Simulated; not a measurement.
PaPb3 in the TiAl3-type structure

Computed with an electronic-structure code (plane waves, PAW, 420 eV cutoff): PBE+U (U_eff = 3 eV on Pa 5f), scalar-relativistic, collinear spin, 8×8×8 k-mesh, Gaussian smearing of 0.05 eV. The datasets are the program's generated set soft_2.

```cif
data_structure
_symmetry_space_group_name_H-M 'P 1'
_symmetry_Int_Tables_number 1
_cell_length_a 6.3747
_cell_length_b 6.3747
_cell_length_c 6.3747
_cell_angle_alpha 136.515
_cell_angle_beta 136.515
_cell_angle_gamma 63.184
_cell_volume 121.11
loop_
_atom_site_label
_atom_site_type_symbol
_atom_site_fract_x
_atom_site_fract_y
_atom_site_fract_z
_atom_site_occupancy
Pa1 Pa 0.00000 0.00000 0.00000 1
Pb1 Pb 0.50000 0.50000 0.00000 1
Pb2 Pb 0.75000 0.25000 0.50000 1
Pb3 Pb 0.25000 0.75000 0.50000 1
```

This is a trial structure made by placing the elements on a prototype's sites, so it needn't be the stable form.

Magnetic state: ferromagnetic, site spin moments Pa 1.53 μB.

The cell above was scaled in volume, and shape and atoms were relaxed at each volume within its symmetry. Energies are counted from the cell above.

The cell is relaxed to zero pressure at this level.

| V (Å³/atom) | ΔE (meV/atom) | P from the stress (GPa) |
| --- | --- | --- |
| 29.067 | 7.72 | 2.12 |
| 29.673 | 1.88 | 1.01 |
| 30.278 | 0.00 | 0.00 |
| 30.884 | 1.65 | -0.89 |
| 31.490 | 6.51 | -1.70 |

Do the energies and the pressures agree? Compare −ΔE/ΔV between neighbouring points (1 meV/Å³ = 0.1602 GPa) with the mean of their pressures.

```tsv
interval (Å³/atom)	−ΔE/ΔV (GPa)	mean P (GPa)
29.07 to 29.67	1.5	1.6
29.67 to 30.28	0.5	0.5
30.28 to 30.88	-0.4	-0.4
30.88 to 31.49	-1.3	-1.3
```
They differ by 0.02 GPa at most.

What do the two routes give for V0, B0 and B0′?

A third-order Birch–Murnaghan fit of the energies: V0 = 30.29 Å³/atom, B0 = 47 GPa, B0′ = 4.3. A polynomial of P in ln V, with B = −dP/d ln V at P = 0: V0 = 30.28 Å³/atom, B0 = 47 GPa, B0′ = 4.3.

The largest spin moment goes from 1.46 to 1.59 μB along the curve.

B0·V0 = 46.8 GPa × 30.29 Å³ = 8.85 eV/atom sets the scale: near the minimum ΔE ≈ ½ B0 V0 x², with x = V/V0 − 1, and a pressure of 0.5 GPa squeezes the volume by about 1 %. At the ends of the curve: x = −4.0 % predicts 7.2 meV/atom and the run gives 7.7; x = +4.0 % predicts 7.0 meV/atom and the run gives 6.5. The curve is steeper than the parabola on the compressed side and flatter on the expanded side: the bulk modulus rises with pressure.

The moment grows with the volume: wider spacing narrows the bands, and exchange then polarises them more fully.

Open d and f shells can converge to several self-consistent states; this is the one that the run reached. No spin–orbit coupling, a notable omission for heavy elements. Site moments are of spin, integrated over atomic spheres. A U this large suits insulating oxides and halides; in metallic or weakly ionic compounds it tends to overlocalise the f shell and to swell the cell, often by several per cent. Moments, order and f weight that it makes in a metal aren't predictions. No antiparallel order was tried.

Timing: 5 of the runs behind this (inputs of 4 atoms) needed 45 to 68 s of wall time each (median 60 s), on 2 threads (processor not recorded). The program was a development build.
